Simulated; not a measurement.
# Relaxation of GaGe3Bi4

Method: DFT PBE, scalar-relativistic, plane waves, PAW. Settings: 420 eV cutoff, 6×6×6 k-mesh, Gaussian smearing of 0.10 eV, no spin polarisation.

What was changed: 3 of 4 Ga sites taken by Ge, cell and atoms relaxed.

Spin–orbit coupling is left out, which can shift energies with elements as heavy as these.

Command:

```bash
dft run input.yaml --threads 1 --pin off --max-ram 2560MiB --backend cpu --events-out ev --progress --plain --runs-dir out
```

Input:

```yaml
crystal:
  lattice:
    - [6.601222951, 0.0, 0.0]
    - [0.0, -6.601222951, 0.0]
    - [0.0, 0.0, -6.601222951]
  atoms:
    - { symbol: Ge, position: [0.25, 0.25, 0.25] }
    - { symbol: Ge, position: [0.75, 0.75, 0.25] }
    - { symbol: Ga, position: [0.75, 0.25, 0.75] }
    - { symbol: Ge, position: [0.25, 0.75, 0.75] }
    - { symbol: Bi, position: [0.0, 1.0, 1.0] }
    - { symbol: Bi, position: [0.5, 0.5, 1.0] }
    - { symbol: Bi, position: [0.5, 1.0, 0.5] }
    - { symbol: Bi, position: [0.0, 0.5, 0.5] }
basis:
  ecutwfc: 420
kpoints:
  mp_grid: { grid: [6, 6, 6] }
hamiltonian:
  xc: pbe
scf:
  occupations: { method: gaussian, width: 0.1 }
output:
  forces: true
  stress: true
  eigenvalues: true
relax:
  adjacent_minimum: "off"
  f_tol: 0.015
  max_steps: 60
  cell: { stress_tol: 0.15 }
```

F is the free energy. Steps run on the plane waves of an earlier cell, but the last one, and at times one on the way, on a freshly chosen basis, so a repeated geometry can differ a little in energy.

Steps:

```tsv
step	F − F(1) (eV)	largest force component (eV/Å)	V (Å³/atom)	P (GPa)
1	0.0000	0.024	35.957	0.17
2	-0.0002	0.021	36.221	-0.11
3	-0.0011	0.000	36.119	0.00
4	-0.0012	0.000	36.119	0.00
```

Relaxed structure:

```yaml
crystal:
  lattice:
    - [6.61115, 0.00000, 0.00000]
    - [0.00000, -6.61115, 0.00000]
    - [0.00000, 0.00000, -6.61115]
  atoms:
    - { symbol: Ge, position: [0.25000, 0.25000, 0.25000] }
    - { symbol: Ge, position: [0.75000, 0.75000, 0.25000] }
    - { symbol: Ga, position: [0.75000, 0.25000, 0.75000] }
    - { symbol: Ge, position: [0.25000, 0.75000, 0.75000] }
    - { symbol: Bi, position: [0.99938, 0.00062, 0.99938] }
    - { symbol: Bi, position: [0.50062, 0.49938, 0.99938] }
    - { symbol: Bi, position: [0.50062, 0.00062, 0.50062] }
    - { symbol: Bi, position: [0.99938, 0.49938, 0.50062] }
```

It takes space group P-43m (No. 215, cubic). Conventional cell: a = 6.611 Å, b = 6.611 Å, c = 6.611 Å, α = 90.00°, β = 90.00°, γ = 90.00°. Around Ge (site symmetry -42m) lie 4 Bi at 2.87 Å. Around Ga (site symmetry -43m) lie 4 Bi at 2.86 Å. Bi (site symmetry 3m) is surrounded by 1 Ga at 2.86 Å and 3 Ge at 2.87 Å.

The run converged. The run took 86 s on 1 thread of Intel(R) Xeon(R) 6975P-C (Granite Rapids), on a shared host, peak memory 0.69 GiB.